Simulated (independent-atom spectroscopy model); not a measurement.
## Data sheet for YbCd₂Sb₂ from an independent-atom model

Density 7.267 g/cm³ (from a DFT-relaxed cell); formula mass 641 g/mol; mass fractions Yb 27.0 %, Cd 35.1 %, Sb 38.0 %.

**Photoelectron survey.** Simulated survey. Each area is atoms × Dirac-Hartree-Slater cross section × dipole angular factor (unpolarised light) × TPP-2M mean free path, with flat transmission and tabulated elemental binding energies, so there are no chemical shifts. The TPP-2M gap parameter is set to 0, which shortens the paths if the solid is an insulator. Listed are full shells bound by more than 14 eV, with kinetic energy above 150 eV and area above 1 % of the strongest (a doublet is listed only if both partners pass the cuts on binding and kinetic energy, and then whole if its stronger partner passes 1 %); Auger lines and the 2s levels of N, O and F are left out, and shallow levels are bands in real solids.

Conditions: photon energy 1253.6 eV, 54.7° between source and analyser.

| binding energy (eV) | assignment | relative intensity |
| --- | --- | --- |
| 24.1 | Yb 5p3/2 | 2.2 |
| 30.3 | Yb 5p1/2 | 1.0 |
| 32.1 | Sb 4d5/2 | 16.3 |
| 33.3 | Sb 4d3/2 | 11.3 |
| 52.0 | Yb 5s | 1.1 |
| 63.9 | Cd 4p | 17.3 |
| 95.6 | Sb 4p | 21.5 |
| 109.8 | Cd 4s | 5.1 |
| 153.2 | Sb 4s | 6.0 |
| 182.4 | Yb 4d5/2 | 29.1 |
| 191.2 | Yb 4d3/2 | 19.9 |
| 339.7 | Yb 4p3/2 | 13.9 |
| 388.7 | Yb 4p1/2 | 5.5 |
| 405.2 | Cd 3d5/2 | 83.3 |
| 411.9 | Cd 3d3/2 | 57.0 |
| 480.5 | Yb 4s | 4.5 |
| 528.2 | Sb 3d5/2 | 100.0 |
| 537.5 | Sb 3d3/2 | 68.2 |
| 618.4 | Cd 3p3/2 | 40.8 |
| 652.6 | Cd 3p1/2 | 19.0 |
| 766.4 | Sb 3p3/2 | 38.2 |
| 772.0 | Cd 3s | 11.8 |
| 812.7 | Sb 3p1/2 | 16.8 |
| 940.0 | Sb 3s | 9.6 |

**Electron mean free paths.** Computed with TPP-2M (inelastic) and free-atom Dirac partial waves (elastic, transport); the effective attenuation length for overlayers is L = λ(1 − 0.738 ω) with albedo ω = λ/(λ + λ_tr). The TPP-2M gap parameter is set to 0, which shortens the paths if the solid is an insulator. Both formulas are extrapolated above 2 keV.

TPP-2M valence count per formula unit: 42; free-electron plasmon energy 19.9 eV.

```csv
energy (eV),inelastic λ (nm),elastic (nm),transport (nm),albedo,attenuation length (nm)
300,0.825,0.643,2.00,0.292,0.647
500,1.15,0.812,2.70,0.299,0.897
1400,2.46,1.34,7.42,0.249,2.01
2000,3.25,1.60,11.4,0.222,2.72
3000,4.49,1.99,19.3,0.189,3.87
5000,6.83,2.65,39.2,0.148,6.08
6320,8.30,3.04,55.2,0.131,7.50
8840,11.0,3.72,90.3,0.109,10.1
```

**X-ray optical constants.** Computed refractive index n = 1 − δ + iβ (Henke tables, independent atoms, no near-edge structure). The attenuation length counts photoabsorption alone, and no critical angle is given where β exceeds 0.3 δ.

```csv
hν (eV),δ,β,attenuation length (μm),critical angle (°)
89.1,4.740e-02,5.532e-02,0.0200,–
91.84,4.844e-02,5.025e-02,0.0214,–
277,5.269e-03,2.512e-03,0.142,–
381,2.588e-03,1.376e-03,0.188,–
1486.7,4.273e-04,1.334e-04,0.497,–
1740,3.399e-04,1.220e-04,0.465,–
2984.3,1.243e-04,2.133e-05,1.55,0.903
9251.7,1.422e-05,1.464e-06,7.28,0.306
```

The total electron density is 1.83 per Å³.
